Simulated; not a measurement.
# NaZnInS3O12 — 115In NMR of the central transition

Cell: a computed structure from the Materials Project (it need not be an observed phase), taken as it stands.

Space group R3c:H (No. 161); a = 8.7616, c = 23.0809 Å, γ = 120.00°.

| site | Wyckoff | site symmetry | x | y | z |
| --- | --- | --- | --- | --- | --- |
| Na | 6a | 3. | 0.0000 | 0.0000 | 0.4971 |
| Zn | 6a | 3. | 0.0000 | 0.0000 | 0.3500 |
| In | 6a | 3. | 0.0000 | 0.0000 | 0.6503 |
| S | 18b | 1 | 0.9638 | 0.3366 | 0.5843 |
| O13 | 18b | 1 | 0.2125 | 0.0252 | 0.3026 |
| O19 | 18b | 1 | 0.7803 | 0.9711 | 0.6974 |
| O25 | 18b | 1 | 0.0215 | 0.8278 | 0.4113 |
| O31 | 18b | 1 | 0.9814 | 0.1751 | 0.5886 |

One atom of each set is listed; the run and its k-mesh use a cell of 36 atoms with edges of 9.21, 9.21, 9.21 Å.

All values are calculated (DFT, PBE, plane waves and PAW, scalar-relativistic, 420 eV cutoff, Γ-centred 3×3×3 k-points, Fermi–Dirac smearing 0.02 eV), not measured.

115In has I = 9/2 and Q = 772.0 mb (Pyykkö 2018); at 7.05 T its Larmor frequency is ν₀ = 66.2 MHz (from the bare nuclear moment; shielding lowers the observed one by a per cent or two). Only the quadrupole interaction is simulated: positions count from each site's isotropic chemical shift, and J coupling is left out, as are shift anisotropy and dipolar coupling, which fast spinning averages.

Task: Simulate the second-order pattern (fast magic-angle spinning, Gaussian broadening 0.03 kHz) of site In (6 O at 2.11–2.16 Å).

Result: The calculation gives C_Q = 4.32 MHz and η = 0.00, so ν_Q = 0.180 MHz and the centre of gravity lies at -5.92 ppm (-0.392 kHz).

offset (kHz), height and a bar:
```
  -1.0138          0 
  -0.9738          4 #
  -0.9338          6 ##
  -0.8938          6 ##
  -0.8538          6 ##
  -0.8138          6 ##
  -0.7738          7 ##
  -0.7338          7 ##
  -0.6938          7 ##
  -0.6538          9 ###
  -0.6138         78 #######################
  -0.5738         74 ######################
  -0.5338         53 ################
  -0.4938         47 ##############
  -0.4538         44 #############
  -0.4138         43 #############
  -0.3738         43 #############
  -0.3338         44 #############
  -0.2938         47 ##############
  -0.2538         53 ################
  -0.2138         64 ###################
  -0.1738        100 ##############################
  -0.1338         84 #########################
  -0.0938          1
```

An axis of threefold or higher order runs through In, so V_zz lies along it and η is zero.

The largest force is 0.4 eV/Å, so the atoms aren't at the calculated equilibrium and relaxing them would move these values. Without spin–orbit coupling (the program notes it for In) the gradients can shift by some per cent, and by up to a factor of two, as the program warns.

Run time: the run behind this (36 atoms in its input) took 1.8 min of wall time on one thread of Arm Neoverse V1. Launch command: `dft run input.yaml --threads 1 --pin off --max-ram 2560MiB --backend cpu --events-out ev --progress --plain --runs-dir out`. The host was shared, and the program was a development build.
